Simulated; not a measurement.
Molecular dynamics on a 1×1×1 supercell (2 atoms) of CsCl (zincblende), relaxed with r2SCAN. Forces come from PBEsol in a plane-wave code: Langevin thermostat and barostat (NPT), 800 K, steps of 1 fs. Classical nuclei, no spin polarisation; a few dozen steps show the first response, not equilibrium. The structure comes from a prototype and may be hypothetical.

```yaml
crystal:
  lattice:
    - [0.0, 3.9056403016, 3.9056403016]
    - [3.9056403016, 0.0, 3.9056403016]
    - [3.9056403016, 3.9056403016, 0.0]
  atoms:
    - { symbol: Cs, position: [0.0, 0.0, 0.0] }
    - { symbol: Cl, position: [0.25, 0.25, 0.25] }
kpoints:
  mp_grid: { grid: [4, 4, 4] }
hamiltonian:
  xc: pbesol
scf:
  occupations: { method: fermi_dirac, width: 0.069 }
md:
  ensemble: npt_langevin
  temperature: 800
  timestep: 1.0
  n_steps: 20
  initial_velocities: maxwell_boltzmann
  seed: 3777
```

Run as `dft run input.yaml --threads 4 --pin off --max-ram 3686MiB --backend cpu --events-out ev --progress --plain --runs-dir out`. Wall time 28 s on 4 threads of Arm Neoverse V1 (shared host); peak host memory 0.52 GiB.

Problem. How do temperature and energy develop?

Solution. The temperature goes from 400 K to 805 K in 20 fs. The first value is 1/2 of the setting, since velocities are drawn without the motion of the centre of mass and T is counted over all atoms.

| step | t (fs) | T (K) | free energy F from step 0 (meV/atom) | kinetic energy (meV/atom) | pressure (GPa) | volume (Å³/atom) | largest force (eV/Å) |
| --- | --- | --- | --- | --- | --- | --- | --- |
| 0 | 0 | 400 | 0.0 | 51.7 | -0.39 | 59.58 | 0.00 |
| 1 | 1 | 494 | -0.1 | 63.9 | -0.37 | 59.55 | 0.01 |
| 2 | 2 | 468 | -0.1 | 60.5 | -0.37 | 59.51 | 0.02 |
| 3 | 3 | 541 | -0.1 | 69.9 | -0.34 | 59.47 | 0.03 |
| 4 | 4 | 543 | -0.1 | 70.1 | -0.34 | 59.43 | 0.04 |
| 5 | 5 | 631 | 0.0 | 81.5 | -0.31 | 59.42 | 0.04 |
| 6 | 6 | 683 | 0.3 | 88.3 | -0.30 | 59.44 | 0.05 |
| 7 | 7 | 701 | 0.7 | 90.6 | -0.30 | 59.48 | 0.06 |
| 8 | 8 | 664 | 1.3 | 85.8 | -0.31 | 59.57 | 0.07 |
| 9 | 9 | 714 | 2.1 | 92.3 | -0.31 | 59.70 | 0.08 |
| 10 | 10 | 656 | 3.0 | 84.7 | -0.34 | 59.85 | 0.09 |
| 11 | 11 | 604 | 4.0 | 78.0 | -0.37 | 60.03 | 0.10 |
| 12 | 12 | 630 | 5.1 | 81.4 | -0.38 | 60.21 | 0.11 |
| 13 | 13 | 587 | 6.2 | 75.9 | -0.40 | 60.39 | 0.12 |
| 14 | 14 | 681 | 7.4 | 88.1 | -0.40 | 60.60 | 0.12 |
| 15 | 15 | 635 | 8.7 | 82.0 | -0.43 | 60.83 | 0.13 |
| 16 | 16 | 651 | 10.3 | 84.2 | -0.44 | 61.09 | 0.14 |
| 17 | 17 | 711 | 12.0 | 91.9 | -0.45 | 61.37 | 0.14 |
| 18 | 18 | 785 | 14.0 | 101.5 | -0.46 | 61.66 | 0.15 |
| 19 | 19 | 956 | 16.2 | 123.6 | -0.44 | 62.00 | 0.16 |
| 20 | 20 | 805 | 18.7 | 104.0 | -0.50 | 62.38 | 0.17 |

Positions (Å) and forces (eV/Å) at step 20:
```
cell (Å): 0.000 3.966 3.966; 3.966 0.000 3.966; 3.966 3.966 0.000
Cs  -0.027  -0.022  -0.052    -0.048   0.090   0.131
Cl   1.948   2.066   2.094     0.048  -0.090  -0.131
```
